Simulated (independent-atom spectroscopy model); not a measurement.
## X-ray reflectivity of La / GaAs

Model calculation of the specular X-ray reflectivity by Parratt recursion with Névot-Croce roughness and Henke factors; no beam divergence or background; θ is the grazing angle of incidence, not 2θ. Photon energy 6930.3 eV; layers from the top.

```tsv
layer	density (g/cm³)	thickness (nm)	roughness of its top (nm)
La	5.69	1.75	0.15
GaAs	5.32	substrate	0.36
```

(θ (°), log₁₀ R): (0.100, -0.03), (0.150, -0.05), (0.200, -0.07), (0.250, -0.10), (0.300, -0.13), (0.350, -0.24), (0.400, -0.95), (0.450, -1.36), (0.500, -1.66), (0.550, -1.90), (0.600, -2.11), (0.650, -2.29), (0.700, -2.45), (0.750, -2.59), (0.800, -2.72), (0.850, -2.83), (0.900, -2.93), (0.950, -3.03), (1.000, -3.11), (1.050, -3.19), (1.100, -3.26), (1.150, -3.33), (1.200, -3.39), (1.250, -3.45), (1.300, -3.51), (1.350, -3.56), (1.400, -3.61), (1.450, -3.66), (1.500, -3.70), (1.550, -3.75), (1.600, -3.79), (1.650, -3.84), (1.700, -3.88), (1.750, -3.93), (1.800, -3.97), (1.850, -4.01), (1.900, -4.06), (1.950, -4.10), (2.000, -4.14), (2.050, -4.18), (2.100, -4.23), (2.150, -4.27), (2.200, -4.32), (2.250, -4.36), (2.300, -4.40), (2.350, -4.45), (2.400, -4.49), (2.450, -4.54), (2.500, -4.58), (2.550, -4.63), (2.600, -4.68), (2.650, -4.72), (2.700, -4.77), (2.750, -4.81), (2.800, -4.86), (2.850, -4.90), (2.900, -4.94), (2.950, -4.99), (3.000, -5.03), (3.050, -5.07)

The reflectivity stays below one half from 0.4° on. Away from its ends the grid shows no minima deeper than 0.02 in log₁₀ R, and log₁₀ R is -5.1 at 3.05°.
